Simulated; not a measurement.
Convergence of Si₇Ge with the k-point mesh

These are results of DFT PBE, scalar-relativistic, plane waves, PAW, not measurements.

```xyz
8
Lattice="5.4654 0.0000 0.0000 0.0000 5.4654 0.0000 0.0000 0.0000 5.4654" Properties=species:S:1:pos:R:3 pbc="T T T"
Si    1.3806    1.3806    1.3806
Si    0.0000    2.7327    2.7327
Si    2.7327    2.7327    0.0000
Si    2.7327    0.0000    2.7327
Si    4.0848    1.3806    4.0848
Si    4.0848    4.0848    1.3806
Si    1.3806    4.0848    4.0848
Ge    0.0000    0.0000    0.0000
```

| Item | Value |
| --- | --- |
| plane-wave cutoff | 420 eV |
| occupation rule | Gaussian smearing, 0.02 eV |
| spin treatment | unpolarised |

The atoms are held and the k-point mesh is swept. Energies are extrapolated to zero smearing and count from the reference run, 12×12×12. The cell isn't necessarily relaxed at this level. The meshes are Γ-centred. Pressure is positive in compression.

Times are rough; the reference took 46 s on 2 threads of Intel(R) Xeon(R) Processor @ 2.50GHz (Skylake/Cascade Lake), with other jobs on the host, peak memory 0.62 GiB.

Task: One run gave ΔE = 2.76 meV/atom and P = 1.74 GPa. Which k-point mesh did it use, of 1×1×1, 2×2×2, 4×4×4, 6×6×6, 8×8×8, 10×10×10?

Result: 4×4×4. All runs:

| mesh | ΔE (meV/atom) | P (GPa) | largest change of a force component (eV/Å) | gap on mesh (eV) | irreducible points | wall time (s) |
| --- | --- | --- | --- | --- | --- | --- |
| 1×1×1 | 1283 | 9.99 | 0.151 | 0.363 | 1 | 2 |
| 2×2×2 | 109 | 2.45 | 0.006 | 0.383 | 4 | 3.1 |
| 4×4×4 | 2.76 | 1.74 | 0.001 | 0.395 | 10 | 5.6 |
| 6×6×6 | 0.13 | 1.73 | 0.000 | 0.396 | 20 | 9.8 |
| 8×8×8 | 0.01 | 1.73 | 0.000 | 0.396 | 35 | 21 |
| 10×10×10 | 0.00 | 1.73 | 0.000 | 0.396 | 56 | 27 |
| 12×12×12 | 0.00 | 1.73 | 0.000 | 0.396 | 84 | 46 |